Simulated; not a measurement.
Ti$_{2}$AlC:
```cif
data_C2Al2Ti4
_chemical_formula_sum 'Ti4 Al2 C2'
_space_group_name_H-M_alt 'P 1'
_space_group_IT_number 1
_cell_length_a 3.05541
_cell_length_b 3.05541
_cell_length_c 13.71053
_cell_angle_alpha 90.000
_cell_angle_beta 90.000
_cell_angle_gamma 120.000
loop_
_space_group_symop_operation_xyz
  'x, y, z'
loop_
_atom_site_label
_atom_site_type_symbol
_atom_site_fract_x
_atom_site_fract_y
_atom_site_fract_z
_atom_site_occupancy
Ti1 Ti 0.33333 0.66667 0.08358 1
Ti2 Ti 0.66667 0.33333 0.91642 1
Ti3 Ti 0.66667 0.33333 0.58358 1
Ti4 Ti 0.33333 0.66667 0.41642 1
Al1 Al 0.33333 0.66667 0.75000 1
Al2 Al 0.66667 0.33333 0.25000 1
C1 C 0.00000 0.00000 0.00000 1
C2 C 0.00000 0.00000 0.50000 1
```

Relaxed with r²SCAN.

Problem. Decompose the optical modes at the zone centre into irreducible representations, and say which are infrared and Raman allowed.

Solution. Point group 6/mmm: Γ_opt = A1g + 2A2u + 2B1g + 2B2u + E1g + 2E1u + 2E2g + 2E2u. Infrared: A2u, E1u. Raman: A1g, E1g, E2g.

Problem. Assign frequencies (DFPT, plane-wave PAW r²SCAN).

Solution. E2u 100, E2g 152, B2u 152, E1u 181, B1g 259, E2g 270, E1g 270, A2u 323, A1g 368, B1g 403, A2u 596, B2u 601, E1u 648, E2u 649 cm⁻¹.

Subscripts of B labels follow the axes of the standard setting.

Space group P6_3/mmc. The workflow started from a Materials Project entry (that database holds measured and hypothetical structures alike); the Crystallography Open Database copy checked does not list it. Its standing as an ambient phase is unchecked. The cell was relaxed with r²SCAN under the symmetry of its start; of distortions, only those at the zone centre were tested. The run is not spin-polarised. As this level gives no gap, phonon frequencies hold no LO–TO term and depend on the k-mesh and smearing (Fermi–Dirac, 0.1 eV here).

Potentials: the earlier of the program's two PAW sets.
